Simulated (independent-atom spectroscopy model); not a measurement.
**Tb: photoelectron survey**

Material: Tb, density 8.125 g/cm³ (from a cell in the Crystallography Open Database). Simulated survey. Each area is atoms × Dirac-Hartree-Slater cross section × dipole angular factor (unpolarised light) × TPP-2M mean free path, with flat transmission and tabulated elemental binding energies, so there are no chemical shifts. The TPP-2M gap parameter is set to 0, which shortens the paths if the solid is an insulator. Listed are full shells bound by more than 14 eV, with kinetic energy above 150 eV and area above 1 % of the strongest (a doublet is listed only if both partners pass the cuts on binding and kinetic energy, and then whole if its stronger partner passes 1 %); Auger lines and the 2s levels of N, O and F are left out, and shallow levels are bands in real solids.

Input settings:

```yaml
task: "xps"
elements: ["Tb"]
counts: [1]
density: 8.125   # g/cm^3
photon_energy: 1486.7   # eV
source_analyser_angle: 60   # deg
valence_electrons: 9
tpp_gap_parameter: 0.0   # eV
```

Conditions: photon energy 1486.7 eV, 60° between source and analyser.

```csv
binding energy (eV),assignment,relative intensity
22.6,Tb 5p3/2,4.0
28.7,Tb 5p1/2,2.0
45.6,Tb 5s,2.1
150.5,Tb 4d,73.3
284.1,Tb 4p3/2,25.6
322.4,Tb 4p1/2,11.6
396.0,Tb 4s,9.4
1241.1,Tb 3d5/2,100.0
1276.9,Tb 3d3/2,63.1
```
